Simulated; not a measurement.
A starting guess for W:

```
CELL_PARAMETERS angstrom
      0.00000     3.64932     3.64932
      3.64932     0.00000     3.64932
      3.64932     3.64932     0.00000
ATOMIC_POSITIONS crystal
  W  0.75000 0.75000 0.75000
  W  0.50000 0.50000 0.50000
  W  0.12500 0.62500 0.12500
  W  0.12500 0.12500 0.12500
  W  0.62500 0.12500 0.12500
  W  0.12500 0.12500 0.62500
```

Problem. What pressure does the unnamed program at the r²SCAN level (PAW) find here?

Solution. 6.3 GPa.

Problem. Cell and atoms are relaxed under the start's symmetry. What changes?

Solution. The volume grows by 2.1 % and the energy changes by -7 meV/atom; space group Fd-3m. Structure at the end of this first relaxation, on a coarse k-mesh:
```
CELL_PARAMETERS angstrom
      0.00000     3.67480     3.67480
      3.67480     0.00000     3.67480
      3.67480     3.67480     0.00000
ATOMIC_POSITIONS crystal
  W  0.75000 0.75000 0.75000
  W  0.50000 0.50000 0.50000
  W  0.12500 0.62500 0.12500
  W  0.12500 0.12500 0.12500
  W  0.62500 0.12500 0.12500
  W  0.12500 0.12500 0.62500
```

The start of the workflow was typed in or built on a structure type; neither database checked (COD, Materials Project) lists it. It is not the phase usual at ambient conditions (space group No. 229). The cell was relaxed with r²SCAN under the symmetry of its start; its stability against distortions is not shown here. The run is not spin-polarised. Spin–orbit coupling is left out wherever it is not named.

Potentials: the earlier of the program's two PAW sets. The files were generated under PBE; for other functionals the program regenerates the frozen cores, and for LDA and PBEsol the local potential too.
